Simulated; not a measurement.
**Formation energy of AcPd3 in the BiF3-type structure**

The computed numbers are results of PBEsol, scalar-relativistic (no spin polarisation) in a plane-wave PAW code at 600 eV, Γ-centred 8×8×8 mesh, 0.05 eV Gaussian smearing; PAW files: the program's generated set soft_2.

The structure was built from a prototype; whether the compound forms in it isn't claimed.

Symmetry: Fm-3m, No. 225, cubic system. Conventional cell: a = 6.791 Å, b = 6.791 Å, c = 6.791 Å, α = 90.00°, β = 90.00°, γ = 90.00°. Around Ac (site symmetry m-3m) lie 8 Pd at 2.94 Å. Pd (site symmetry m-3m) is surrounded by 8 Pd at 2.94 Å. Pd (site symmetry -43m) is surrounded by 4 Ac at 2.94 Å and 4 Pd at 2.94 Å. (Neighbours are counted to 15 % beyond the shortest distance.)

The elements were computed in their standard states with the same datasets, cutoff and functional (metals past bismuth relaxed, though not below 94.5 % of their measured volumes, the rest of the way estimated from pressure and bulk modulus). Total energies depend on the potentials used, so only differences within one code and one set of settings carry meaning.

Energy of the relaxed cell (4 atoms, smearing extrapolated to zero): -36580.318 eV. Elements, in eV/atom: Ac -15858.377, Pd -6906.651.

Problem. What is the formation energy?

Solution. [-36580.318 − (1 × -15858.377 + 3 × -6906.651)] / 4 = -0.50 eV/atom, or -48 kJ per mole of atoms.

The value is for 0 K, without zero-point energy. A negative value shows stability against the elements alone, not against other compounds or structures.

With 75 valence electrons in the calculation's cell and no magnetic order, the bands, two electrons each, can't all be full or empty: band theory demands a metal. (Only strong correlation, outside this picture, could make a Mott insulator of it.)

Scalar-relativistic only: spin–orbit splittings of the heavy atoms' levels are missing.

Cost: 5 of the runs behind this (PBEsol single point; inputs of 4 atoms) took 5.5 to 18 s of wall time each (median 6.1 s), on 4 threads (processor not recorded). The program was a development build.
